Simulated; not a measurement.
Input:

MgSe:
```
MgSe
1.0
    0.00000     2.75411     2.75411
    2.75411     0.00000     2.75411
    2.75411     2.75411     0.00000
Mg Se
1 1
Direct
  0.50000   0.50000   0.50000
  0.00000   0.00000   0.00000
```

This is the PBE-relaxed structure.

All from the unnamed program at the PBE level (PAW), unless another level is named. Estimate the band gap.

1.77 eV (indirect).

Give the smallest direct gap on the standard path.

2.40 eV.

Predict the conduction-band minimum.

at X (3 equivalent valleys).

What about the weight of the conduction-edge state by species (Voronoi cells)?

Mg 74 %, Se 26 %.

What about the valence-band maximum?

at Γ.

Space group Fm-3m (rock salt). Symmetry was held in the PBE relaxation. The volume moved by -28 % from the start of the relaxation. Spin–orbit coupling is left out wherever it is not named.

Potentials: the later of the program's two PAW sets.
